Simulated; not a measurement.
The relaxed structure here is a generated cell of Sb: the first start was made by a random draw of sites in a space group, and the end was not matched to a known phase here, so it may be hypothetical. Known forms of Sb include space group No. 166.

A relaxed structure of Sb. Space group C2/c (No. 15). Computed with PBEsol (plane waves to 420 eV, PAW, scalar-relativistic).

Space group C2/c (No. 15); a = 3.156 Å, b = 8.559 Å, c = 4.259 Å, α = γ = 90.00°, β = 92.27°

```json
[
 {"atom": "Sb", "site": "4e", "symmetry": "2", "x": "0.0000", "y": "0.1143", "z": "0.7500"}
]
```
(The calculation used a cell of 2 atoms; values per cell refer to that cell.)

```json
{
 "volume_per_atom": "28.73 Å³",
 "band_gap": "zero (metallic)",
 "Density of states at the Fermi level": "about 0.42 states/eV/atom (0.05 eV Fermi–Dirac broadening, 16×16×11 k-mesh)",
 "shortest_distances": "Sb–Sb 2.89 Å",
 "k-mesh": "16×16×11"
}
```

Band energies at high-symmetry points (eV from the Fermi level; labels of this space group; no spin-orbit coupling), from −5 eV up to 1.7 eV:

| point | energies |
|---|---|
| Γ | -3.43 -3.35 |
| Y | -1.87 -0.74 -0.44 -0.29 |
| M | – |
| A | -1.52 -1.52 -0.21 -0.21 |
| L2 | -4.15 -4.03 -1.77 -1.40 |
| V2 | -4.29 -3.03 -0.98 0.63 |

No spin polarisation in the result.

The run could not lose the symmetry of its start: the end is stationary, and may be a saddle point rather than a minimum.
